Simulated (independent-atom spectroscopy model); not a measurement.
# X-ray reflectivity of VO₂ / MgO

Model calculation of the specular X-ray reflectivity by Parratt recursion with Névot-Croce roughness and Henke factors; no beam divergence or background; θ is the grazing angle of incidence, not 2θ. Photon energy 17479.3 eV; layers from the top.

| layer | density (g/cm³) | thickness (nm) | roughness of its top (nm) |
| --- | --- | --- | --- |
| VO₂ | 4.39 | 6.91 | 0.45 |
| MgO | 3.58 | substrate | 0.64 |

(θ (°), log₁₀ R): (0.100, -0.01), (0.150, -0.81), (0.200, -1.50), (0.250, -2.11), (0.300, -2.65), (0.350, -2.98), (0.400, -3.13), (0.450, -3.30), (0.500, -3.56), (0.550, -3.87), (0.600, -4.15), (0.650, -4.29), (0.700, -4.40), (0.750, -4.55), (0.800, -4.76), (0.850, -5.01), (0.900, -5.21), (0.950, -5.34), (1.000, -5.46), (1.050, -5.62), (1.100, -5.82), (1.150, -6.03), (1.200, -6.21), (1.250, -6.36), (1.300, -6.51), (1.350, -6.69), (1.400, -6.88), (1.450, -7.08), (1.500, -7.26), (1.550, -7.44), (1.600, -7.61), (1.650, -7.81), (1.700, -8.01), (1.750, -8.21), (1.800, -8.40), (1.850, -8.60), (1.900, -8.80)

The reflectivity stays below one half from 0.15° on. Away from its ends the grid shows no minima deeper than 0.02 in log₁₀ R, and log₁₀ R is -8.8 at 1.9°.
